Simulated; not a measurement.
**Computed properties of Re2B**

Re$_{2}$B:
```cif
data_B2Re4
_chemical_formula_sum 'Re4 B2'
_space_group_name_H-M_alt 'P4/nmm :1'
_space_group_IT_number 129
_space_group_name_Hall 'P 4ab 2ab -1ab'
_cell_length_a 3.50473
_cell_length_b 3.50473
_cell_length_c 5.93957
_cell_angle_alpha 90.000
_cell_angle_beta 90.000
_cell_angle_gamma 90.000
loop_
_space_group_symop_operation_xyz
  'x, y, z'
  '-y+1/2, x+1/2, z'
  '-x, -y, z'
  'y+1/2, -x+1/2, z'
  'x+1/2, -y+1/2, -z'
  '-y, -x, -z'
  '-x+1/2, y+1/2, -z'
  'y, x, -z'
  '-x+1/2, -y+1/2, -z'
  'y, -x, -z'
  'x+1/2, y+1/2, -z'
  '-y, x, -z'
  '-x, y, z'
  'y+1/2, x+1/2, z'
  'x, -y, z'
  '-y+1/2, -x+1/2, z'
loop_
_atom_site_label
_atom_site_type_symbol
_atom_site_symmetry_multiplicity
_atom_site_Wyckoff_symbol
_atom_site_fract_x
_atom_site_fract_y
_atom_site_fract_z
_atom_site_occupancy
Re1 Re 2 a 0.00000 0.00000 0.00000 1
Re2 Re 2 c 0.50000 0.00000 0.34901 1
B1 B 2 c 0.00000 0.50000 0.28810 1
```

Space group P4/nmm (No. 129); conventional cell a = 3.5047 Å, b = 3.5047 Å, c = 5.9396 Å, α = 90.00°, β = 90.00°, γ = 90.00°.

Method: PBEsol (plane waves, PAW). The cell and atoms are relaxed at this level. Other levels are named where they apply.

### Cell and energy

```json
{
 "volume_per_atom": "12.16 Å³",
 "density": "17.44 g/cm³",
 "Formation energy from the elements (no fitted shifts)": "0.31 eV/atom"
}
```

### Electronic structure

```json
{
  "electronic_character": "metallic (no gap)",
  "Density of states at the Fermi level": "0.52 states/eV per atom (mean over ±0.08 eV)",
  "Gap with spin–orbit coupling": "none (metallic)"
}
```

### Mechanics

```json
{
  "Bulk modulus (Birch–Murnaghan fit)": "339 GPa",
  "Pressure derivative B′": "4.5"
}
```

### Phonons

```json
{
 "highest_zone_centre_frequency": "605 cm⁻¹",
 "zone_centre_stability": "no imaginary mode at Γ"
}
```

A made-up cell: these elements were put on the sites of a structure type; neither database checked (COD, Materials Project) lists it. Its standing as an ambient phase is unchecked. The cell was relaxed with PBEsol under the symmetry of its start. No spin polarisation was allowed. As this level gives no gap, phonon frequencies hold no LO–TO term and depend on the k-mesh and smearing (Fermi–Dirac, 0.1 eV here). The references are the lowest solids computed at this level, not always the standard phases. Scalar-relativistic: spin–orbit coupling is off unless named, which matters more the heavier the elements.

Potentials: the earlier of the program's two PAW sets. The files were generated under PBE; for other functionals the program regenerates the frozen cores, and for LDA and PBEsol the local potential too.
